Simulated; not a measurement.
Q: Each is relaxed and computed with DFT-PBE with PAW potentials. Which alone has a direct gap?
(A) Zn4Te3S, P-4m2 (Pearson symbol tP8)
(B) ZnS, NiAs type
(C) BeS, P6_422 (Be on 3c, S on 3d)
(D) TePb, zinc blende

A: A, Zn4Te3S, P-4m2 (Pearson symbol tP8). Zn4Te3S: gap 0.98 eV (direct); ZnS: gap 0.40 eV (indirect); BeS: gap 2.66 eV (indirect); TePb: gap 0.64 eV (indirect). Typed or built starts, not in the databases checked: Zn4Te3S, P-4m2 (Pearson symbol tP8); ZnS, NiAs type; BeS, P6_422 (Be on 3c, S on 3d); TePb, zinc blende. Not the usual ambient phase: ZnS, NiAs type; BeS, P6_422 (usually zinc blende); TePb, zinc blende. All cells were relaxed under the symmetry of their starts (and spin orders); stability against distortions was not tested throughout. Scalar-relativistic: spin–orbit coupling is off unless named, which matters more the heavier the elements.

Potentials: the earlier of the program's two PAW sets.
